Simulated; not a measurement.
SiP2O7 under strain — field gradients at the nuclei

The cell is a structure deposited in the COD, relaxed with PBE at fixed cell and then changed (z stretched by 3 %, ions relaxed).

```xyz
20
Lattice="4.7158 0.0000 0.0000 -2.3579 4.0840 0.0000 0.0000 0.0000 12.2745" Properties=species:S:1:pos:R:3 pbc="T T T"
Si    0.0000    0.0000    0.1277
Si    0.0000    0.0000    6.2649
P     2.3579    1.3613    4.7828
P     0.0000    2.7227   10.9200
P     2.3579    1.3613    1.6098
P     0.0000    2.7227    7.7471
O     3.8022    1.1039    1.1878
O     0.9451    3.8448    7.3251
O     1.8587    2.7409    1.1878
O    -1.4443    2.9801    7.3251
O     1.4128    0.2392    1.1878
O     0.4992    1.3431    7.3251
O     2.3579    1.3613    3.1963
O     0.0000    2.7227    9.3335
O     3.8022    1.1039    5.2048
O     0.9451    3.8448   11.3420
O     1.8587    2.7409    5.2048
O    -1.4443    2.9801   11.3420
O     1.4128    0.2392    5.2048
O     0.4992    1.3431   11.3420
```

Sites (sets of like atoms) are named by element and the number of their first atom in this list.

Level of theory: DFT, PBE, plane waves and PAW, scalar-relativistic, 420 eV cutoff, Γ-centred 6×6×2 k-points, Fermi–Dirac smearing 0.02 eV.

Conventions: |V_zz| ≥ |V_yy| ≥ |V_xx|, η = (V_xx − V_yy)/V_zz, C_Q = eQV_zz/h. Directions are in the Cartesian axes of the cell vectors above, for the atom listed; none is given where the gradient is under 0.02 or η is above 0.95.

| site | first atom | first shell | V_zz (10²¹ V/m²) | η | direction of V_zz (x, y, z) |
| --- | --- | --- | --- | --- | --- |
| Si | 1 | 6 O at 1.78 Å | -0.029 | 0.00 | 0.00 0.00 1.00 |
| P | 3 | 4 O at 1.53–1.59 Å | 4.27 | 0.00 | 0.00 0.00 1.00 |
| O7 | 7 | 1 P at 1.53 Å, 1 Si at 1.78 Å, angle 139° | 12.47 | 0.27 | 0.83 -0.34 -0.44 |
| O13 | 13 | 2 P at 1.59 Å, angle 180° | 16.69 | 0.00 | 0.00 0.00 1.00 |

An axis of threefold or higher order runs through Si, P and O13, so V_zz lies along it and η is zero. 

The database positions were far from equilibrium, so the relaxed structure may not be the compound's real one.

Run time: the run behind this (20 atoms in its input) took 42 s of wall time on 4 threads of Intel Xeon Platinum 8259CL (Skylake/Cascade Lake), with a peak memory of 0.92 GiB. Launch command: `dft run input.yaml --threads 4 --pin off --max-ram 8192MiB --backend cpu --events-out ev --progress --plain --runs-dir out`. The host was shared, so the time is rough. The program was a development build.
